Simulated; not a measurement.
```yaml
crystal:
  lattice:
    - [4.2727913042, 0.0, 0.0]
    - [-2.1363956522, 3.7003458145, 0.0]
    - [0.0, 0.0, 4.6016125094]
  atoms:
    - { symbol: Cm, position: [0.0, 0.0, 0.0], spin: 7.0 }
    - { symbol: Cr, position: [0.6666666667, 0.3333333333, 0.5], spin: 2.0 }
    - { symbol: Ge, position: [0.3333333333, 0.6666666667, 0.5] }
basis:
  ecutwfc: 420
  ecutrho_ratio: 4
kpoints:
  mp_grid: { grid: [6, 6, 4] }
hamiltonian:
  xc: pbesol
scf:
  occupations: { method: gaussian, width: 0.05 }
output:
  forces: true
  stress: true
  eigenvalues: true
  populations: true
magnetization:
  spin_polarized: true
```

Task: What does this input ask for?

Result: It asks for a single-point calculation of CmCrGe with PBEsol (scalar-relativistic), a cutoff of 420 eV (density cutoff 4 times that), a Γ-centred 6×6×4 mesh and Gaussian smearing of 0.05 eV, with collinear spin, starting moments 7.00, 2.00, 0.00 μB on the atoms in order. Forces, stress and eigenvalues are wanted, and also Löwdin populations.

Task: How large is the problem?

Result: 46 valence electrons, 1413 plane waves at Γ, 12 symmetry operations and 21 irreducible k-points; it took 23 SCF iterations in all.

Launched as:
```sh
dft run input.yaml --threads 4 --pin off --max-ram 4096MiB --backend cpu --events-out ev --progress --plain --runs-dir out
```

Task: About how long does the run take on 4 threads of Arm Neoverse V1, on a shared host, and how much memory does it need?

Result: About 8.9 s, with a peak of 0.48 GiB.

The cell came from substitution into a structure type; whether the compound takes it is for experiment to say.
